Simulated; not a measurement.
An input:

Input:
```yaml
crystal:
  lattice:
    - [2.1642708755, 1.2495423726, 3.6846532934]
    - [-2.1642708755, 1.2495423726, 3.6846532934]
    - [0.0, -2.4990847451, 3.6846532934]
  atoms:
    - { symbol: Sb, position: [0.2356101535, 0.2356101535, 0.2356101535] }
    - { symbol: Sb, position: [0.7643898465, 0.7643898465, 0.7643898465] }
kpoints:
  mp_grid: { grid: [8, 8, 8] }
basis: { xc_grid: 2 }
hamiltonian:
  xc: pbe
  dispersion: d3bj
  pseudopotentials: { kind: paw }
scf:
  occupations: { method: gaussian, width: 0.01 }
relax:
  f_tol: 0.01
  max_steps: 60
  cell: { stress_tol: 0.008 }
output: { eigenvalues: true }
```

**Question.** How many symmetry operations and irreducible k-points will the run report?

**Answer.** 12 operations, 65 of 512 k-points.

**Question.** With a cutoff of 420 eV, how many plane waves at Γ?

**Answer.** 1183.

It took around 25 core-seconds (rough) on shared server cores.

Space group R-3m (A7 (α-As type)). The PBE+D3(BJ) relaxation kept the symmetry of its start. Spin–orbit coupling is left out wherever it is not named.

Potentials: the later of the program's two PAW sets.

The program is a plane-wave DFT code.
